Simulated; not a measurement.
Here is the system:

GaSb:
```yaml
crystal:
  lattice:
    - [0.00000, 2.84805, 2.84805]
    - [2.84805, 0.00000, 2.84805]
    - [2.84805, 2.84805, 0.00000]
  atoms:
    - { symbol: Sb, position: [0.00000, 0.00000, 0.00000] }
    - { symbol: Ga, position: [0.50000, 0.50000, 0.50000] }
```

This is the PBEsol-relaxed structure.

**Question.** All from DFT-PBEsol with PAW potentials, unless another level is named. Predict the electronic character.

**Answer.** metallic (no gap).

**Question.** Give the formation energy from the elements (no fitted shifts).

**Answer.** 0.027 eV/atom.

**Question.** What about the density of states at the Fermi level?

**Answer.** 0.52 states/eV per atom (mean over ±0.08 eV).

**Question.** What about the gap with spin–orbit coupling?

**Answer.** none (metallic).

Space group Fm-3m (rock salt). The start of the workflow was typed in or built on a structure type; neither database checked (COD, Materials Project) lists it. It is not the phase usual at ambient conditions (space group No. 216). Symmetry was held in the PBEsol relaxation; of distortions, only those at the zone centre were tested. The references are the lowest solids computed at this level, not always the standard phases. Spin–orbit coupling is left out wherever it is not named.

Potentials: the earlier of the program's two PAW sets. The files were generated under PBE; for other functionals the program regenerates the frozen cores, and for LDA and PBEsol the local potential too.
